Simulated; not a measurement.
Polymorphs of BN, each relaxed with r²SCAN (plane waves, PAW):

A: P4_2/mnm, a = 4.4027 Å, b = 4.4027 Å, c = 2.5389 Å, α = 90.00°, β = 90.00°, γ = 90.00°

B: wurtzite (P6_3mc), a = b = 2.5439 Å, c = 4.2079 Å, α = β = 90.00°, γ = 120.00°

C: P6_222, a = 2.6001 Å, b = 2.6001 Å, c = 5.8211 Å, α = 90.00°, β = 90.00°, γ = 120.00°

D: R3m, a = b = 2.501 Å, c = 10.291 Å, α = β = 90.00°, γ = 120.00°

E: rock salt (Fm-3m), a = b = c = 3.492 Å, α = β = γ = 90.00°

Question: Rank these by energy per atom at 0 K (lowest first), as r²SCAN gives it.

Answer: D (+0 meV/atom), B (+79 meV/atom), A (+169 meV/atom), C (+1054 meV/atom), E (+1937 meV/atom)

Question: Give each one's gap.

Answer: A 5.31 eV; B 5.75 eV; C 4.24 eV; D 4.79 eV; E 1.34 eV.

Constructed cells (a structure type filled with these elements, in neither database checked): C; E. Not the usual ambient phase: A; B; C; D; E. Weakly bound layers, chains or molecules computed without a dispersion correction, so cells and soft constants are ill determined: D. Unstable at this level: E. All cells were relaxed under the symmetry of their starts (and spin orders); stability against distortions was not tested throughout.

Energies hold the estimated change up to a 700 eV cutoff; steps of a few meV lie near the error of the meshes.

Potentials: the later of the program's two PAW sets.
